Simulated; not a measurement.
A starting guess for Al2Au:

```yaml
crystal:
  lattice:
    - [-1.67144, 1.67144, 4.09091]
    - [1.67144, -1.67144, 4.09091]
    - [1.67144, 1.67144, -4.09091]
  atoms:
    - { symbol: Au, position: [0.00000, 0.00000, 0.00000] }
    - { symbol: Al, position: [0.33530, 0.33530, 0.00000] }
    - { symbol: Al, position: [0.66470, 0.66470, 0.00000] }
```

Q: What pressure and largest force component does DFT-PBE with PAW potentials find here?

A: 14.2 GPa and 0.05 eV/Å.

Q: Cell and atoms are relaxed under the start's symmetry. What changes?

A: The volume grows by 13.6 % and the energy changes by -149 meV/atom; space group I4/mmm. Structure at the end of this relaxation, on a 14×14×14 k-mesh:
```yaml
crystal:
  lattice:
    - [-1.83470, 1.83470, 3.85812]
    - [1.83470, -1.83470, 3.85812]
    - [1.83470, 1.83470, -3.85812]
  atoms:
    - { symbol: Au, position: [0.00000, 0.00000, 0.00000] }
    - { symbol: Al, position: [0.33552, 0.33552, 0.00000] }
    - { symbol: Al, position: [0.66448, 0.66448, 0.00000] }
```

A made-up cell: these elements were put on the sites of a structure type; neither database checked (COD, Materials Project) lists it. COD files the formula under space group No. 225. Whether it is the stable phase at ambient conditions was not checked. The cell was relaxed with PBE under the symmetry of its start; its stability against distortions is not shown here. Scalar-relativistic: spin–orbit coupling is off unless named, which matters more the heavier the elements.

Potentials: the later of the program's two PAW sets.
